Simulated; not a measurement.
Input:

YC:
```cif
data_C4Y4
_chemical_formula_sum 'C4 Y4'
_space_group_name_H-M_alt 'Fm-3m'
_space_group_IT_number 225
_space_group_name_Hall '-F 4 2 3'
_cell_length_a 5.03247
_cell_length_b 5.03247
_cell_length_c 5.03247
_cell_angle_alpha 90.000
_cell_angle_beta 90.000
_cell_angle_gamma 90.000
loop_
_atom_site_label
_atom_site_type_symbol
_atom_site_symmetry_multiplicity
_atom_site_Wyckoff_symbol
_atom_site_fract_x
_atom_site_fract_y
_atom_site_fract_z
_atom_site_occupancy
C1 C 4 a 0.00000 0.00000 0.00000 1
Y1 Y 4 b 0.50000 0.50000 0.50000 1
```
(The calculation used a cell of 2 atoms; values per cell refer to that cell.)

This is the PBEsol-relaxed structure.

### Question
All from the unnamed program at the PBEsol level (PAW), unless another level is named. Predict the electronic character.

### Answer
metallic (no gap).

### Question
And the density of states at the Fermi level?

### Answer
0.80 states/eV per atom (mean over ±0.08 eV).

### Question
Give the formation energy from the elements (no fitted shifts).

### Answer
-0.004 eV/atom.

### Question
What about the gap with spin–orbit coupling?

### Answer
none (metallic).

The start of the workflow was typed in or built on a structure type; the Crystallography Open Database copy checked does not list it. Whether it is the stable phase at ambient conditions was not checked. The PBEsol relaxation kept the symmetry of its start; of distortions, only those at the zone centre were tested. No spin polarisation was allowed. The references are the lowest solids computed at this level, not always the standard phases. Scalar-relativistic: spin–orbit coupling is off unless named, which matters more the heavier the elements.

Potentials: the earlier of the program's two PAW sets. The files were generated under PBE; for other functionals the program regenerates the frozen cores, and for LDA and PBEsol the local potential too.
